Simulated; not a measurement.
Monolayer WGeN4Si (Janus MA2Z4-type, P3m1 in the vacuum cell, 7 atoms) under equal strain ε along x and y, atoms relaxed, plane-wave PAW r²SCAN+D4. Strained cells keep size and symmetry, so buckling is not allowed; words on stability below refer to the unstrained layer.

```json
[
 {"ε (%)": "-4", "tension xx (N/m)": "?", "gap on the k-mesh (eV)": "?"},
 {"ε (%)": "-2", "tension xx (N/m)": "-15.44", "gap on the k-mesh (eV)": "2.32"},
 {"ε (%)": "0", "tension xx (N/m)": "0.00", "gap on the k-mesh (eV)": "1.79"},
 {"ε (%)": "2", "tension xx (N/m)": "13.10", "gap on the k-mesh (eV)": "1.36"},
 {"ε (%)": "4", "tension xx (N/m)": "24.06", "gap on the k-mesh (eV)": "1.04"}
]
```

Q: Fit the shown tensions and predict the withheld one.

A: A parabola gives σ = -0.03 + 714.0ε + (-2800)ε² N/m, whose slope estimates C11 + C12. At ε = -0.04 that is -33.07 N/m. The run itself gave -33.43 N/m.

Q: Do the same for the gap, with a straight line.

A: E_g = 1.84 + (-21.35)ε eV gives 2.69 eV. The run gave 2.92 eV, so a line does not hold over the range.

The layer was typed in or built on a layer type; whether it exists free-standing was not checked. The cell was relaxed with r²SCAN+D4 under the symmetry of its start; its stability against distortions is not shown here. No spin polarisation was allowed. Spin–orbit coupling is left out wherever it is not named.

Potentials: the later of the program's two PAW sets.
